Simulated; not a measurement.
Input and command of a calculation (plane waves; scalar-relativistic PAW potentials unless the input names others):

```yaml
crystal:
  lattice:
    - [1.751539565, 1.0112518393, 6.5085974139]
    - [-1.751539565, 1.0112518393, 6.5085974139]
    - [0.0, -2.0225036787, 6.5085974139]
  atoms:
    - { symbol: "Y", position: [0.5, 0.5, 0.5] }
    - { symbol: Tl, position: [0.0, 0.0, 0.0] }
    - { symbol: O, position: [0.7762707628, 0.7762707628, 0.7762707628] }
    - { symbol: O, position: [0.2237292372, 0.2237292372, 0.2237292372] }
basis:
  ecutwfc: 420
kpoints:
  mp_grid: { grid: [9, 9, 9] }
hamiltonian:
  xc: lda
  pseudopotentials: { kind: paw_fr }
scf:
  occupations: { method: gaussian, width: 0.02 }
output:
  forces: true
  eigenvalues: true
  stress: true
magnetization:
  noncollinear: true
  spin_orbit: true
```

```bash
dft run input.yaml --threads 1 --pin off --max-ram 2560MiB --backend cpu --events-out ev --progress --plain --runs-dir out
```

Abridged log:
```
Basis set: ecut = 420 eV, 1329 PW (Γ), FFT grids on a1−a3, a2−a3, a3
Bands: 44, of which v1, the nominal top of the filled ones, is band 36 counted from 1 (35 counted from 0)
Symmetry: 12 space group operations + 12 with time reversal
k-points: 85 of 729
SCF iter   1: F=—  HF=-16042.435384 eV  |F-HF|=—  |Δ(HF+E_count)|=         —  Δρ=6.86e-2  dr2=2.54e0  dr2_m=0.00e0 (ungated) ethr=3.10e-3  |M|=0.00e0 ∫|m|=0.00e0 μB  |m|>n=0.0e0 m-floor=0.0e0 τ_xc=0.0e0  β_m=0.30  ⟨swp⟩=5.3  Hψ=8097  notcnv=0
spin=Noncollinear: Resta preconditioning applied to the charge; magnetization (m_x, m_y, m_z) channels mix plain (no charge-response kernel on spin).
SCF iter   2: F=—  HF=-16041.961076 eV  |F-HF|=—  |Δ(HF+E_count)|=   4.74e-1  Δρ=2.57e-2  dr2=4.23e-1  dr2_m=0.00e0 (ungated) ethr=3.10e-3  |M|=0.00e0 ∫|m|=0.00e0 μB  |m|>n=0.0e0 m-floor=0.0e0 τ_xc=0.0e0  β_m=0.36  ⟨swp⟩=2.1  Hψ=3006  notcnv=0  defer=244
SCF iter   3: F=—  HF=-16041.903469 eV  |F-HF|=—  |Δ(HF+E_count)|=   5.76e-2  Δρ=1.42e-2  dr2=1.45e-1  dr2_m=0.00e0 (ungated) ethr=1.18e-3  |M|=0.00e0 ∫|m|=0.00e0 μB  |m|>n=0.0e0 m-floor=0.0e0 τ_xc=0.0e0  β_m=0.61  ⟨swp⟩=3.0  Hψ=2877  notcnv=0  defer=244
SCF iter   4: F=—  HF=-16041.886684 eV  |F-HF|=—  |Δ(HF+E_count)|=   1.68e-2  Δρ=2.83e-3  dr2=5.43e-3  dr2_m=0.00e0 (ungated) ethr=4.04e-4  |M|=0.00e0 ∫|m|=0.00e0 μB  |m|>n=0.0e0 m-floor=0.0e0 τ_xc=0.0e0  β_m=0.80  ⟨swp⟩=2.0  Hψ=3496  notcnv=0  defer=244
SCF iter   5: F=—  HF=-16041.886714 eV  |F-HF|=—  |Δ(HF+E_count)|=   3.07e-5  Δρ=3.79e-4  dr2=1.14e-4  dr2_m=0.00e0 (ungated) ethr=1.51e-5  |M|=0.00e0 ∫|m|=0.00e0 μB  |m|>n=0.0e0 m-floor=0.0e0 τ_xc=0.0e0  β_m=0.88  ⟨swp⟩=2.8  Hψ=2805  notcnv=0  defer=244
SCF iter   6: F=—  HF=-16041.886759 eV  |F-HF|=—  |Δ(HF+E_count)|=   4.51e-5  Δρ=1.05e-4  dr2=7.12e-6  dr2_m=0.00e0 (ungated) ethr=3.16e-7  |M|=0.00e0 ∫|m|=0.00e0 μB  |m|>n=0.0e0 m-floor=0.0e0 τ_xc=0.0e0  β_m=0.94  ⟨swp⟩=2.3  Hψ=3280  notcnv=0  defer=244
SCF iter   7: F=—  HF=-16041.886761 eV  |F-HF|=—  |Δ(HF+E_count)|=   1.65e-6  Δρ=1.25e-5  dr2=1.21e-7  dr2_m=0.00e0 (ungated) ethr=1.98e-8  |M|=0.00e0 ∫|m|=0.00e0 μB  |m|>n=0.0e0 m-floor=0.0e0 τ_xc=0.0e0  β_m=0.97  ⟨swp⟩=2.7  Hψ=2723  notcnv=0  defer=244
SCF iter   8: F=-16041.886761 eV  HF=-16041.886761 eV  |F-HF|=3.77e-10  |Δ(HF+E_count)|=   2.16e-8  Δρ=2.33e-6  dr2=4.48e-9  dr2_m=0.00e0 (ungated) ethr=2.78e-10  |M|=0.00e0 ∫|m|=0.00e0 μB  |m|>n=0.0e0 m-floor=0.0e0 τ_xc=0.0e0  ⟨swp⟩=9.5  Hψ=7072  notcnv=0
SCF 1 converged in 8 iterations: F = -16041.886761 eV  dr2 = 4.48e-9
SCF converged after 8 iterations
Magnetization: |M| = 0.0000 μB, M = (+0.0000, +0.0000, +0.0000) μB
Absolute magnetization: 0.0000 μB (∫|m|)
  site 0: m = (+0.0000, +0.0000, +0.0000) μB, |m| = 0.0000 μB  (R = 0.95 Å)
  site 1: m = (+0.0000, +0.0000, +0.0000) μB, |m| = 0.0000 μB  (R = 1.21 Å)
  site 2: m = (+0.0000, +0.0000, +0.0000) μB, |m| = 0.0000 μB  (R = 0.95 Å)
  site 3: m = (+0.0000, +0.0000, +0.0000) μB, |m| = 0.0000 μB  (R = 0.95 Å)
Free energy (F): -16041.886761 eV
Harris-Foulkes:  -16041.886761 eV  (|F-HF|=3.77e-10)
Internal energy: -16041.886761 eV  (E = F + TS)
E sigma→0 (E₀):  -16041.886761 eV
Fermi energy:    9.060877 eV
--- Forces (eV/Å), atoms counted from 1 ---
  atom   1  Y      0.00000000     0.00000000     0.00000000
  atom   2  Tl     0.00000000     0.00000000     0.00000000
  atom   3  O      0.00000000     0.00000000     0.24423555
  atom   4  O      0.00000000     0.00000000    -0.24423555
--- Stress (GPa, compression-positive) ---
       -7.887757       0.000000       0.000000
        0.000000      -7.887757       0.000000
        0.000000       0.000000      -7.484501
  P = ⅓ Tr σ = -7.7533 GPa (-77.533 kbar)
```

Apart from outputs and empty bands, the input differs from a reference run on usual settings in hamiltonian.pseudopotentials: not typed → {"kind": "paw_fr"}; magnetization: not typed → {"noncollinear": true, "spin_orbit": true}. The reference, at the same geometry (not necessarily relaxed), gave pressure -7.60 GPa, largest force 0.225 eV/Å, gap on the mesh 1.59 eV. This run converged in 8 SCF iterations (reference: 6) with a total energy on another zero (with these potentials totals step by a constant when spin–orbit coupling is switched, so their difference is no spin–orbit energy), pressure -7.75 GPa, largest force 0.244 eV/Å, gap on the mesh 1.47 eV.

Time and hardware: of two timed runs behind this (inputs of 4 atoms), the shorter took 34 s of wall time and the longer 43 s, on one thread (processor not recorded). Among them: LDA single point, 43 s. The program was a development build.
